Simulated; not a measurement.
AlGaAs2:
```
AlGaAs2
1.0
    4.01076     0.00000     0.00000
    0.00000     4.01076     0.00000
    0.00000     0.00000     5.65959
Ga As Al
1 2 1
Direct
  0.00000   0.00000   0.00000
  0.50000   0.00000   0.25024
  0.00000   0.50000   0.74976
  0.50000   0.50000   0.50000
```

This is the PBEsol-relaxed structure.

Task: All from plane-wave PAW PBEsol, unless another level is named. Give the electronic dielectric constant ε∞ (DFPT).

Result: 11.5 (xx = yy), 11.5 (zz).

Task: What about the Born charges (a third of the trace)?

Result: Ga +2.23, As -2.14, Al +2.05 e.

Task: And the static dielectric constant ε0 (ions relaxed, cell fixed)?

Result: 13.5 (xx = yy), 13.5 (zz).

Space group P-4m2. The start of the workflow was typed in or built on a structure type; neither database checked (COD, Materials Project) lists it. Its standing as an ambient phase is unchecked. The PBEsol relaxation kept the symmetry of its start; whether a distortion lowers the energy is not shown. Scalar-relativistic: spin–orbit coupling is off unless named, which matters more the heavier the elements.

Potentials: the earlier of the program's two PAW sets. The files were generated under PBE; for other functionals the program regenerates the frozen cores, and for LDA and PBEsol the local potential too.
